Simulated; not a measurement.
Input file for the program:

Input:
```yaml
crystal:
  lattice:
    - [3.8713287138, 0.0, 0.0]
    - [-1.9356643569, 3.3526690125, 0.0]
    - [0.0, 0.0, 6.3895283452]
  atoms:
    - { symbol: Si, position: [0.6666666667, 0.3333333333, 0.8746073276] }
    - { symbol: Si, position: [0.3333333333, 0.6666666667, 0.3746073276] }
    - { symbol: Ge, position: [0.6666666667, 0.3333333333, 0.5003926724] }
    - { symbol: Ge, position: [0.3333333333, 0.6666666667, 0.0003926724] }
kpoints:
  mp_grid: { grid: [8, 8, 5] }
basis: { xc_grid: 2 }
hamiltonian:
  xc: lda
  pseudopotentials: { paw: { folder: ./paw }, kind: paw }
scf:
  occupations: { method: gaussian, width: 0.01 }
relax:
  f_tol: 0.002
  max_steps: 60
  cell: { stress_tol: 0.008 }
output: { eigenvalues: true }
```

Output (shortened):

```
Pseudopotential: Si, paw, valence charge 4
Pseudopotential: Ge, paw, valence charge 14
Functional definition: SPW92
Crystal: 4 atoms, lattice volume = 82.932 Å³
Basis set: ecut = 420 eV, 1653 PW (Γ), exchange–correlation on 54×54×90 points (8 copies of the dense FFT grid, shifted against one another)
Bands: 22, of which v1, the nominal top of the filled ones, is band 18 counted from 1 (17 counted from 0)
Symmetry: 12 space group operations
Space group: P63mc (ITA 186), of the structure as read, at distance tolerance 4.4e-5 Å
k-points: 30 of 320 (time reversal used)
SCF iter   1: F=—  HF=-9649.041914 eV  |F-HF|=—  |Δ(HF+E_count)|=         —  Δρ=4.19e-2  dr2=1.33e0  ethr=3.10e-3  ⟨swp⟩=7.1  Hψ=3452  notcnv=0
preconditioner: auto → Resta (q_TF=auto, 2.374 Å⁻¹)
SCF iter   2: F=—  HF=-9648.773230 eV  |F-HF|=—  |Δ(HF+E_count)|=   2.69e-1  Δρ=2.33e-2  dr2=4.25e-1  ethr=3.10e-3  ⟨swp⟩=2.0  Hψ=1008  notcnv=0
SCF iter   3: F=—  HF=-9648.654647 eV  |F-HF|=—  |Δ(HF+E_count)|=   1.19e-1  Δρ=1.85e-3  dr2=3.12e-3  ethr=1.18e-3  ⟨swp⟩=2.3  Hψ=1025  notcnv=0
SCF iter   4: F=—  HF=-9648.653460 eV  |F-HF|=—  |Δ(HF+E_count)|=   1.19e-3  Δρ=1.13e-3  dr2=8.23e-4  ethr=8.66e-6  ⟨swp⟩=2.7  Hψ=1355  notcnv=0
SCF iter   5: F=—  HF=-9648.653546 eV  |F-HF|=—  |Δ(HF+E_count)|=   8.65e-5  Δρ=3.41e-4  dr2=1.10e-4  ethr=2.28e-6  ⟨swp⟩=2.0  Hψ=1320  notcnv=0
SCF iter   6: F=—  HF=-9648.653580 eV  |F-HF|=—  |Δ(HF+E_count)|=   3.34e-5  Δρ=6.74e-5  dr2=5.05e-6  ethr=3.06e-7  ⟨swp⟩=2.7  Hψ=905  notcnv=0
SCF iter   7: F=—  HF=-9648.653580 eV  |F-HF|=—  |Δ(HF+E_count)|=   5.97e-8  Δρ=9.20e-6  dr2=8.13e-8  ethr=2.78e-10  ⟨swp⟩=4.2  Hψ=2903  notcnv=0
SCF iter   8: F=-9648.653580 eV  HF=-9648.653580 eV  |F-HF|=4.04e-10  |Δ(HF+E_count)|=   7.46e-8  Δρ=1.20e-6  dr2=1.36e-9  ethr=2.26e-10  ⟨swp⟩=1.7  Hψ=2121  notcnv=0
SCF 1 converged in 8 iterations: F = -9648.653580 eV  dr2 = 1.36e-9
relax step   1: F+E_penalty+E_count = -9648.65357989 eV  Δ(F+E_penalty+E_count) = +0.000e0 eV  max|allowed force component| = 2.664e-3 eV/Å  Δτ_max = 0.0000 Å  P = +0.011 GPa  Ω = 82.932 Å³  (8 SCF iters, dr2 threshold 1.00e-7 eV, accepted)
Crystal: 4 atoms, lattice volume = 82.938 Å³
iter 1 solved again at ethr=2.59e-8 eV; its pass at ethr=3.10e-3 eV (dr2=9.32e-6 eV) is discarded
SCF iter   1: F=—  HF=-9648.653599 eV  |F-HF|=—  |Δ(HF+E_count)|=         —  Δρ=1.27e-4  dr2=1.42e-5  ethr=2.59e-8  ⟨swp⟩=2.3  Hψ=3914  notcnv=0
preconditioner: auto → Resta (q_TF=auto, 2.374 Å⁻¹)
SCF iter   2: F=—  HF=-9648.653595 eV  |F-HF|=—  |Δ(HF+E_count)|=   3.93e-6  Δρ=6.99e-5  dr2=4.54e-6  ethr=2.59e-8  ⟨swp⟩=2.1  Hψ=801  notcnv=0
SCF iter   3: F=—  HF=-9648.653594 eV  |F-HF|=—  |Δ(HF+E_count)|=   1.78e-6  Δρ=5.88e-6  dr2=3.37e-8  ethr=1.26e-8  ⟨swp⟩=2.0  Hψ=894  notcnv=0
SCF iter   4: F=-9648.653593 eV  HF=-9648.653594 eV  |F-HF|=1.74e-8  |Δ(HF+E_count)|=  7.37e-10  Δρ=2.58e-6  dr2=5.22e-9  ethr=9.23e-11  ⟨swp⟩=4.7  Hψ=2669  notcnv=0
SCF 2 converged in 4 iterations: F = -9648.653593 eV  dr2 = 5.22e-9
relax step   2: F+E_penalty+E_count = -9648.65359348 eV  Δ(F+E_penalty+E_count) = -1.359e-5 eV  max|allowed force component| = 7.153e-3 eV/Å  Δτ_max = 0.0011 Å  P =  0.000 GPa  Ω = 82.938 Å³  energy of the carried Pulay correction = -9.539e-7 eV  (4 SCF …
Crystal: 4 atoms, lattice volume = 82.938 Å³
iter 1 solved again at ethr=4.40e-9 eV; its pass at ethr=3.10e-3 eV (dr2=1.58e-6 eV) is discarded
SCF iter   1: F=—  HF=-9648.653610 eV  |F-HF|=—  |Δ(HF+E_count)|=         —  Δρ=5.43e-5  dr2=2.30e-6  ethr=4.40e-9  ⟨swp⟩=2.3  Hψ=3854  notcnv=0
preconditioner: auto → Resta (q_TF=auto, 2.374 Å⁻¹)
SCF iter   2: F=—  HF=-9648.653610 eV  |F-HF|=—  |Δ(HF+E_count)|=   6.17e-7  Δρ=2.97e-5  dr2=7.35e-7  ethr=4.40e-9  ⟨swp⟩=2.4  Hψ=858  notcnv=0
SCF iter   3: F=—  HF=-9648.653609 eV  |F-HF|=—  |Δ(HF+E_count)|=   2.62e-7  Δρ=4.30e-6  dr2=1.36e-8  ethr=2.04e-9  ⟨swp⟩=2.1  Hψ=944  notcnv=0
SCF iter   4: F=-9648.653609 eV  HF=-9648.653609 eV  |F-HF|=8.44e-10  |Δ(HF+E_count)|=   1.74e-8  Δρ=1.94e-6  dr2=3.25e-9  ethr=1.68e-11  ⟨swp⟩=5.2  Hψ=2732  notcnv=0
SCF 3 converged in 4 iterations: F = -9648.653609 eV  dr2 = 3.25e-9
relax step   3: F+E_penalty+E_count = -9648.65360929 eV  Δ(F+E_penalty+E_count) = -1.581e-5 eV  max|allowed force component| = 1.363e-3 eV/Å  Δτ_max = 0.0005 Å  P = +0.002 GPa  Ω = 82.938 Å³  energy of the carried Pulay correction = -9.652e-7 eV  (4 SCF …
Crystal: 4 atoms, lattice volume = 82.939 Å³
iter 1 solved again at ethr=2.27e-11 eV; its pass at ethr=3.10e-3 eV (dr2=8.19e-9 eV) is discarded
SCF iter   1: F=—  HF=-9648.653609 eV  |F-HF|=—  |Δ(HF+E_count)|=         —  Δρ=3.59e-6  dr2=8.78e-9  ethr=2.27e-11  ⟨swp⟩=3.0  Hψ=3940  notcnv=0
preconditioner: auto → Resta (q_TF=auto, 2.374 Å⁻¹)
SCF iter   2: F=—  HF=-9648.653609 eV  |F-HF|=—  |Δ(HF+E_count)|=   1.32e-9  Δρ=2.12e-6  dr2=3.35e-9  ethr=2.27e-11  ⟨swp⟩=1.0  Hψ=660  notcnv=0
SCF iter   3: F=—  HF=-9648.653609 eV  |F-HF|=—  |Δ(HF+E_count)|=  4.55e-10  Δρ=3.59e-7  dr2=1.34e-10  ethr=1.00e-12  ⟨swp⟩=3.2  Hψ=2700  notcnv=0
SCF iter   4: F=-9648.653609 eV  HF=-9648.653609 eV  |F-HF|=3.64e-12  |Δ(HF+E_count)|=  9.09e-11  Δρ=1.55e-7  dr2=2.92e-11  ethr=1.00e-12  ⟨swp⟩=4.0  Hψ=2218  notcnv=0
SCF 4 converged in 4 iterations: F = -9648.653609 eV  dr2 = 2.92e-11
relax step   4: F+E_penalty+E_count = -9648.65360928 eV  Δ(F+E_penalty+E_count) = +9.555e-9 eV  max|allowed force component| = 5.825e-4 eV/Å  Δτ_max = 0.0000 Å  P = +0.001 GPa  Ω = 82.939 Å³  energy of the carried Pulay correction = -1.111e-6 eV  (4 SCF …
Crystal: 4 atoms, lattice volume = 82.939 Å³
iter 1 solved again at ethr=2.41e-7 eV; its pass at ethr=3.10e-3 eV (dr2=8.67e-5 eV) is discarded
SCF iter   1: F=—  HF=-9648.653610 eV  |F-HF|=—  |Δ(HF+E_count)|=         —  Δρ=1.05e-6  dr2=3.54e-10  ethr=2.41e-7  ⟨swp⟩=3.0  Hψ=5133  notcnv=0
preconditioner: auto → Resta (q_TF=auto, 2.374 Å⁻¹)
SCF iter   2: F=—  HF=-9648.653610 eV  |F-HF|=—  |Δ(HF+E_count)|=   3.61e-7  Δρ=6.78e-7  dr2=1.66e-10  ethr=1.00e-12  ⟨swp⟩=3.9  Hψ=1829  notcnv=0
SCF iter   3: F=—  HF=-9648.653610 eV  |F-HF|=—  |Δ(HF+E_count)|=  2.31e-10  Δρ=4.38e-7  dr2=6.25e-11  ethr=1.00e-12  ⟨swp⟩=2.0  Hψ=960  notcnv=0
SCF iter   4: F=—  HF=-9648.653610 eV  |F-HF|=—  |Δ(HF+E_count)|=  4.55e-11  Δρ=1.35e-7  dr2=7.45e-12  ethr=1.00e-12  ⟨swp⟩=2.0  Hψ=960  notcnv=0
SCF iter   5: F=-9648.653610 eV  HF=-9648.653610 eV  |F-HF|=1.82e-12  |Δ(HF+E_count)|=    0.00e0  Δρ=1.41e-8  dr2=1.86e-13  ethr=1.00e-12  ⟨swp⟩=4.1  Hψ=2762  notcnv=0
SCF 5 converged in 5 iterations: F = -9648.653610 eV  dr2 = 1.86e-13
relax step   5: F+E_penalty+E_count = -9648.65360999 eV  Δ(F+E_penalty+E_count) = -7.116e-7 eV  max|allowed force component| = 5.827e-4 eV/Å  Δτ_max = 0.0000 Å  P = +0.001 GPa  Ω = 82.939 Å³  stress off target by 3.86e-3 GPa  SCF on the basis re-selected at …
basis re-selected at this cell: Δ(F+E_penalty+E_count) = -7.116e-7 eV, ΔP = +0.000 GPa vs the last step
the relaxation is at rest under the 12 symmetry operations that the run kept from its start: a minimum is not shown …
SCF converged after 5 iterations
Stability not checked: this state was not tested for a lower state beside it, because too few of the mixer's solves of this state at the end of the SCF gave a …
Free energy (F): -9648.653610 eV
Harris-Foulkes:  -9648.653610 eV  (|F-HF|=1.82e-12)
Internal energy: -9648.653610 eV  (E = F + TS)
E sigma→0 (E₀):  -9648.653610 eV
Fermi energy:    7.917903 eV
--- Per-component energies (eV) ---
  E_band       = -305.866690
  E_kinetic    = 269.366304
  E_local      = -4832.530315  (includes V_loc(G=0)·N_el)
  E_nonlocal   = 490.865267
  E_hartree    = 2296.019429
  E_xc         = -255.455830
  E_vxc        = -228.219178  (∫ρ·V_xc dr)
  E_paw        = -4840.382865  (= ΣΔE_a)
  E_vpaw       = -597.387747  (= ΣTr[D̂ρ^β])
  E_aug_tail   = 0.000113  (compensation charges beyond the density's cutoff)
  E_ewald      = -2780.521028
  E_core_change = 3.985315  (= ΣΔE_core)
  E_smearing   =  0.000000  (= −TS)
  E_closure    =  0.000000  (closes the sum)
  Σ components = -9648.653610   (vs F -9648.653610, Δ=0.00e0)
  [band-id]    e_kinetic+e_local+e_nonlocal+2·e_hartree+e_vxc+e_vpaw+e_augmentation_tail = -305.866699   (vs E_band -305.866690, Δ=-9.25e-6)
--- Forces (eV/Å), atoms counted from 1 ---
  atom   1  Si     0.00000000     0.00000000     0.00058270
  atom   2  Si     0.00000000     0.00000000     0.00058270
  atom   3  Ge     0.00000000     0.00000000    -0.00058269
  atom   4  Ge     0.00000000     0.00000000    -0.00058269
  max |Σ_I F_I| component: 2.75e-8 eV/Å
--- Stress (GPa, compression-positive) ---
       -0.001035       0.000000       0.000000
        0.000000      -0.001035       0.000000
        0.000000       0.000000       0.003865
  P = ⅓ Tr σ = 0.0006 GPa (0.006 kbar)
--- Band table (eV; the first three rows and the last of 30) ---
  k-point 0: bands = ["-16.9702", "-16.9702", "-16.9663", "-16.9663", "-16.9633", "-16.9633", "-16.9399", "-16.9399", "-16.9357", "-16.9357", "-5.0932", "-2.8911", "0.1422", "6.1477", "6.1477", "7.4333", "7.7588", "7.7588", "8.1850", "9.3181", "9.7928", "9.7928"]
  k-point 1: bands = ["-16.9702", "-16.9702", "-16.9660", "-16.9660", "-16.9636", "-16.9636", "-16.9395", "-16.9395", "-16.9361", "-16.9361", "-4.9658", "-3.2946", "0.7984", "6.0160", "6.2536", "6.2536", "7.5102", "7.5102", "8.3179", "10.0006", "10.0282", "10.0282"]
  k-point 2: bands = ["-16.9702", "-16.9702", "-16.9653", "-16.9653", "-16.9644", "-16.9644", "-16.9384", "-16.9384", "-16.9371", "-16.9371", "-4.5906", "-3.9977", "2.2504", "4.0556", "6.5589", "6.5589", "7.0171", "7.0171", "8.7091", "9.3217", "10.5469", "10.5469"]
  k-point 29: bands = ["-16.9703", "-16.9698", "-16.9615", "-16.9601", "-16.9599", "-16.9590", "-16.9387", "-16.9379", "-16.9366", "-16.9357", "-2.0890", "-1.8105", "-0.1339", "0.1674", "3.0566", "3.6004", "5.1897", "5.5792", "9.1233", "9.5798", "10.8168", "12.0125"]
--- Relaxed structure (4 steps of the walk, 4 accepted, 1 SCFs on fresh bases) ---
  F+E_penalty+E_count = -9648.65360999 eV   max|allowed force component| = 5.827e-4 eV/Å   (the final SCF, on the basis selected at the relaxed cell)
  cell:  # Å, volume = 82.9392 Å³
    - [3.87015743104632, 0.0, 0.0]
    - [-1.93507871552316, 3.351654651931235, 0.0]
    - [0.0, 0.0, 6.393988338736833]
  atoms:
    - { symbol: Si, position: [0.6666666666666666, 0.33333333333333337, 0.8745230180216883] }
    - { symbol: Si, position: [0.33333333333333337, 0.6666666666666667, 0.3745230180216882] }
    - { symbol: Ge, position: [0.6666666666666666, 0.33333333333333337, 0.5004769819783117] }
    - { symbol: Ge, position: [0.33333333333333337, 0.6666666666666667, 0.00047698197831175525] }
```

Cost: roughly 19 core-seconds on shared cores.

Space group P6_3mc (wurtzite). The first step of the workflow began from a Materials Project structure, measured or hypothetical; the Crystallography Open Database copy checked does not list it. Whether it is the stable phase at ambient conditions was not checked. Symmetry was held in the LDA relaxation; whether a distortion lowers the energy is not shown. Spin–orbit coupling is left out wherever it is not named.

Potentials: the earlier of the program's two PAW sets. The files were generated under PBE; for other functionals the program regenerates the frozen cores, and for LDA and PBEsol the local potential too.

The program is a plane-wave DFT code.
